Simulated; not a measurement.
An input:

Input:
```yaml
crystal:
  lattice:
    - [3.8104793561, -2.3074658665, 0.0]
    - [3.8104793561, 2.3074658665, 0.0]
    - [0.0, 0.0, 4.554726433]
  atoms:
    - { symbol: Ga, position: [0.9948359198, 0.330993039, 0.25] }
    - { symbol: Ga, position: [0.0051640802, 0.669006961, 0.75] }
    - { symbol: Ga, position: [0.330993039, 0.9948359198, 0.75] }
    - { symbol: Ga, position: [0.669006961, 0.0051640802, 0.25] }
kpoints:
  mp_grid: { grid: [10, 10, 9] }
  band_path:
    path:
      - [[0.0, 0.0, 0.0], [0.5, 0.5, 0.0], [0.3416750917, 0.6583249083, 0.0]]  # Γ-Y-F_0
      - [[-0.3416750917, 0.3416750917, 0.0], [0.0, 0.0, 0.0], [0.0, 0.0, 0.5], [-0.3416750917, 0.3416750917, 0.5]]  # Δ_0-Γ-Z-B_0
      - [[0.3416750917, 0.6583249083, 0.5], [0.5, 0.5, 0.5], [0.5, 0.5, 0.0]]  # G_0-T-Y
      - [[0.0, 0.0, 0.0], [0.0, 0.5, 0.0], [0.0, 0.5, 0.5], [0.0, 0.0, 0.5], [0.5, 0.5, 0.5]]  # Γ-S-R-Z-T
    npoints: 10
hamiltonian:
  xc: r2scan
  pseudopotentials: { kind: paw }
scf:
  n_extra_bands: 8
  convergence: { dr2_threshold: 0.0000000001 }
  occupations: { method: gaussian, width: 0.1 }
checkpoint: { write: metal.run }
output:
  forces: true
  stress: true
  eigenvalues: true
  cutoff_correction: 700 eV
  dos:
    e_range: [-15.0, 12.0]
    de: 0.05
    nscf_kmesh: { grid: [16, 16, 14] }
    projected: { site_lists: { cell: [Ga] } }
```

Q: How many symmetry operations and irreducible k-points will the run report?

A: 8 operations, 155 of 900 k-points.

Q: With a cutoff of 500 eV, how many plane waves at Γ?

A: 2029.

It took around 2.5 core-minutes (rough) on shared server cores.

Space group Cmcm. The workflow started from a Materials Project entry (that database holds measured and hypothetical structures alike); the Crystallography Open Database files this formula in space group No. 63, but the cells were not matched. It is not the phase usual at ambient conditions (space group No. 64). The cell was relaxed with r²SCAN under the symmetry of its start; of distortions, only those at the zone centre were tested.

Potentials: the later of the program's two PAW sets.

The program is a plane-wave DFT code.
